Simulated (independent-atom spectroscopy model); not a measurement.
# Ion backscattering of NClOF₄

Material: NClOF₄, density 2.248 g/cm³ (from a DFT-relaxed cell). Simulated ion backscattering from a thin film (Rutherford cross sections with L'Ecuyer screening, mean atomic weights, no energy loss or resonances); ideal resolution, and atoms about as light as the ion give no peak.

Conditions: 1.5 MeV ⁴He ions, scattering angle 165°.

```
energy (keV)  assignment  relative intensity  kinematic factor  cross section (b/sr)
         472           N                14.0            0.3147                0.0990
         549           O                19.0            0.3659                 0.134
         647           F               100.0            0.4312                 0.177
         960          Cl                94.8            0.6403                 0.670
```
